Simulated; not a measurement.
A starting guess for MgTe:

```xyz
2
Lattice="3.8698 0.0000 0.0000 -1.9349 3.3513 0.0000 0.0000 0.0000 3.7767" Properties=species:S:1:pos:R:3 pbc="T T T"
Mg     0.0000     0.0000     0.0000
Te     1.9349     1.1171     1.8884
```

Task: What pressure does the unnamed program at the PBE level (PAW) find here?

Result: 6.4 GPa.

Task: Cell and atoms are relaxed under the start's symmetry. What changes?

Result: The volume grows by 14.0 % and the energy changes by -73 meV/atom; space group P-6m2. Structure at the end of this first relaxation, on a coarse k-mesh:
```xyz
2
Lattice="4.1530 0.0000 0.0000 -2.0765 3.5966 0.0000 0.0000 0.0000 3.7386" Properties=species:S:1:pos:R:3 pbc="T T T"
Mg     0.0000     0.0000     0.0000
Te     2.0765     1.1989     1.8693
```

The cell is a constructed one: a structure type filled with these elements; neither database checked (COD, Materials Project) lists it. COD files the formula under space group No. 186, so this cell is another polymorph or a model. Whether it is the stable phase at ambient conditions was not checked. The PBE relaxation kept the symmetry of its start; whether a distortion lowers the energy is not shown. Spin–orbit coupling is left out wherever it is not named.

Potentials: the later of the program's two PAW sets.
